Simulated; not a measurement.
ZnS:
Space group P6₃/mmc (No. 194); a = b = 3.5649 Å, c = 5.8165 Å, α = β = 90.00°, γ = 120.00°

| atom | site | symmetry | x | y | z |
|---|---|---|---|---|---|
| Zn | 2a | -3m. | 0.0000 | 0.0000 | 0.0000 |
| S | 2c | -6m2 | 0.3333 | 0.6667 | 0.2500 |

Relaxed at zero pressure with PBEsol in a plane-wave PAW code.

Q: The volume is raised by 6 % and shape and atoms relax at that volume. What pressure results, and how do the axes share the change?

A: -5.0 GPa; a 2.1 %, b 2.1 %, c 1.7 %; the energy rises by 16 meV/atom.

Q: The gap sampled on the k-mesh is 0.28 eV before. And after?

A: 0.32 eV.

Q: Give the new structure.

A: 
Space group P6₃/mmc (No. 194); a = b = 3.639 Å, c = 5.918 Å, α = β = 90.00°, γ = 120.00°

```
atom  site  symmetry       x       y       z
----  ----  --------  ------  ------  ------
Zn      2a      -3m.  0.0000  0.0000  0.0000
S       2c      -6m2  0.3333  0.6667  0.2500
```

The phase is kept; no other phase was compared at this pressure.

Space group P6_3/mmc (NiAs type). The start of the workflow was typed in or built on a structure type; neither database checked (COD, Materials Project) lists it. It is not the phase usual at ambient conditions (space group No. 186, 216). The cell was relaxed with PBEsol under the symmetry of its start; phonons on a q-mesh show weakly imaginary modes.

Potentials: the earlier of the program's two PAW sets. The files were generated under PBE; for other functionals the program regenerates the frozen cores, and for LDA and PBEsol the local potential too.
